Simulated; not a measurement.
In DFT-PBEsol with PAW potentials, AlVB in the orthorhombic phase (Cmcm; Al on 4c, B on 4c, V on 4c) relaxes to a = 3.057 Å, b = 14.131 Å, c = 2.988 Å. Its formation energy from the elements is -0.57 eV/atom, with no fitted shifts.

Electronic character: metallic (no gap). The magnetic state found is non-magnetic (starting moments vanished).

The bulk modulus is 179 GPa.

The start of the workflow was typed in or built on a structure type; neither database checked (COD, Materials Project) lists it. Its standing as an ambient phase is unchecked. Symmetry was held in the PBEsol relaxation; its stability against distortions is not shown here. The workflow began spin-polarised and lost its moments. The references are the lowest solids computed at this level, not always the standard phases.

Potentials: the earlier of the program's two PAW sets. The files were generated under PBE; for other functionals the program regenerates the frozen cores, and for LDA and PBEsol the local potential too.
